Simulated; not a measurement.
Monolayer FGe (capped honeycomb (chair)-type, P-3m1 in the vacuum cell, 4 atoms) under equal strain ε along x and y, atoms relaxed, plane-wave PAW PBE. Strained cells keep their 4 atoms and symmetry, so the chair's own buckling height relaxes but rippling over longer lengths is not allowed; words on stability below refer to the unstrained layer.

```
ε (%)  tension xx (N/m)
-----  ----------------
-4                    ?
-2                -0.80
0                  0.01
2                  0.67
4                  1.18
```

**Question.** Fit the shown tensions and predict the withheld one.

**Answer.** A parabola gives σ = 0.01 + 36.8ε + (-187)ε² N/m, whose slope estimates C11 + C12. At ε = -0.04 that is -1.76 N/m. The run itself gave -1.86 N/m.

The layer was typed in or built on a layer type; whether it exists free-standing was not checked. The PBE relaxation kept the symmetry of its start; its stability against distortions is not shown here.

Potentials: the later of the program's two PAW sets.
